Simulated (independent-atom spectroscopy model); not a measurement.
Simulated ion backscattering from a thin film (Rutherford cross sections with L'Ecuyer screening, mean atomic weights, no energy loss or resonances); ideal resolution, and atoms about as light as the ion give no peak. Conditions: 2 MeV ⁴He ions, scattering angle 170°.

Question: Which composition gives this spectrum?

| energy (keV) | relative intensity |
| --- | --- |
| 1765 | 100.0 |
| 1826 | 59.6 |

In this model the signal per atom, relative to the largest, is 0.559 for the peak at 1765, 1.00 for the peak at 1826.

A. LuI₃
B. Lu₂I
C. Lu₃I
D. Lu₃I₅

Answer: A. Assignments: 1765 I, 1826 Lu. Intensity over signal per atom gives I 100.0/0.559 ≈ 180, Lu 59.6/1.00 ≈ 60, in the ratio 3 : 1.
